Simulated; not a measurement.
Relaxed candidate structures of BeBr$_{2}$:

**A**
```xyz
6
Lattice="3.4634 0.0000 0.0000 -1.7317 2.9994 0.0000 0.0000 0.0000 13.1446" Properties=species:S:1:pos:R:3 pbc="T T T"
Br     1.7317     0.9998     5.2047
Be     0.0000     0.0000     6.5723
Br     0.0000     1.9996     7.9399
Br     0.0000     1.9996    11.7770
Be     0.0000     0.0000     0.0000
Br     1.7317     0.9998     1.3676
```

**B**
```xyz
6
Lattice="3.4658 0.0000 0.0000 -1.7329 3.0015 0.0000 0.0000 0.0000 12.2365" Properties=species:S:1:pos:R:3 pbc="T T T"
Br     1.7329     1.0005     0.0021
Be     0.0000     2.0010    10.8736
Br     0.0000     0.0000     9.5081
Br     0.0000     2.0010     6.1204
Be     1.7329     1.0005     4.7554
Br     0.0000     0.0000     3.3899
```

**C**
```xyz
6
Lattice="3.4647 0.0000 0.0000 -1.7323 3.0005 0.0000 0.0000 0.0000 12.7018" Properties=species:S:1:pos:R:3 pbc="T T T"
Br     0.0000     2.0003     1.7014
Be     1.7323     1.0002     3.0669
Br     0.0000     0.0000     4.4342
Br     0.0000     0.0000     8.2676
Be     0.0000     2.0003     9.6349
Br     1.7323     1.0002    11.0004
```

**Question.** Order them by energy per atom (lowest first) at the level PBE-D3(BJ) (plane waves to 420 eV, PAW, scalar-relativistic).

**Answer.** B (reference), C (+7 meV/atom), A (+13 meV/atom)

**Question.** Give each candidate's band gap.

**Answer.** No candidate is metallic. A: 4.06 eV (no spin-orbit coupling); B: 4.09 eV (no spin-orbit coupling); C: 4.03 eV (no spin-orbit coupling).

The lowest structure calculated, P-3m1, hP3, CdI2 type, is not among these; it lies under 0.01 eV/atom below the lowest of them. Each run could gain symmetry but not lose that of its start, so entries can be saddle points. All of these are generated cells (placed on structure types, drawn at random, substituted or restacked) that were not matched to a known phase here. The real structure of this composition may not be among these. Static energies at zero pressure. The three candidates were run on the same k-mesh (11×11×3, Gamma-centred). No spin polarisation in the result.
